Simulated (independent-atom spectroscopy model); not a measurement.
**X-ray reflectivity of BN / Si**

Simulated: specular X-ray reflectivity by Parratt recursion with Névot-Croce roughness and Henke factors; no beam divergence or background; θ is the grazing angle of incidence, not 2θ. Photon energy 17479.3 eV; layers from the top.

```tsv
layer	density (g/cm³)	thickness (nm)	roughness of its top (nm)
BN	2	1.68	0.56
Si	2.33	substrate	0.5
```

(θ (°), log₁₀ R): (0.100, -0.02), (0.150, -1.67), (0.200, -2.34), (0.250, -2.85), (0.300, -3.27), (0.350, -3.64), (0.400, -3.98), (0.450, -4.30), (0.500, -4.60), (0.550, -4.88), (0.600, -5.13), (0.650, -5.35), (0.700, -5.55), (0.750, -5.72), (0.800, -5.88), (0.850, -6.03), (0.900, -6.18), (0.950, -6.34), (1.000, -6.50), (1.050, -6.68), (1.100, -6.86), (1.150, -7.06), (1.200, -7.27), (1.250, -7.50), (1.300, -7.73), (1.350, -7.99), (1.400, -8.26), (1.450, -8.55), (1.500, -8.86)

The reflectivity stays below one half from 0.15° on. Away from its ends the grid shows no minima deeper than 0.02 in log₁₀ R, and log₁₀ R is -8.9 at 1.5°.
